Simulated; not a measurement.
CeS:
```cif
data_CeS
_chemical_formula_sum 'Ce1 S1'
_space_group_name_H-M_alt 'P 1'
_space_group_IT_number 1
_cell_length_a 3.96106
_cell_length_b 3.96106
_cell_length_c 3.96106
_cell_angle_alpha 60.000
_cell_angle_beta 60.000
_cell_angle_gamma 60.000
loop_
_space_group_symop_operation_xyz
  'x, y, z'
loop_
_atom_site_label
_atom_site_type_symbol
_atom_site_fract_x
_atom_site_fract_y
_atom_site_fract_z
_atom_site_occupancy
Ce1 Ce 0.00000 0.00000 0.00000 1
S1 S 0.50000 0.50000 0.50000 1
```

A property workflow with PBEsol (plane waves, PAW), all on one shared machine, so costs are rough. They are CPU times relative to one bare SCF run on the 13×13×13 mesh, and much of their spread comes from the meshes listed.

```
step                                      k-mesh, cutoff  relative cost
--------------------------------------  ----------------  -------------
first relaxation (coarse mesh)             7×7×7, 420 eV              5
final relaxation                        13×13×13, 420 eV              ?
SCF, bands and DOS                      13×13×13, 420 eV              3
SCF and bands with spin–orbit coupling     9×9×9, 420 eV              ?
elastic tensor (finite strains)         22×22×22, 420 eV              ?
Bader charges                           13×13×13, 420 eV              5
six volumes for the equation of state   13×13×13, 420 eV              6
```

Question: Estimate the withheld costs.

Answer: 
- final relaxation, relative cost: 10
- elastic tensor (finite strains), relative cost: 70
- SCF and bands with spin–orbit coupling, relative cost: 5

Two routes to the bulk modulus. The equation of state gives 98.5 GPa at cost 6; the elastic tensor gives K_Reuss = 97.2 GPa at cost 70, with the shear constants besides. The equation of state is cheaper, in part as the elastic run took a denser mesh. The moduli differ by 1.4 %.

Space group Fm-3m (rock salt). The workflow started from an entry of the Crystallography Open Database (COD). Whether it is the stable phase at ambient conditions was not checked. Symmetry was held in the PBEsol relaxation; whether a distortion lowers the energy is not shown. The workflow began spin-polarised and lost its moments. The cell computed holds one magnetic atom, so no antiferromagnetic order was within reach. The 4f shell is in the valence. No Hubbard U is applied. As this level gives no gap, shear constants depend on the k-mesh and smearing (Fermi–Dirac, 0.1 eV here). Spin–orbit coupling is left out wherever it is not named.

Potentials: the later of the program's two PAW sets.
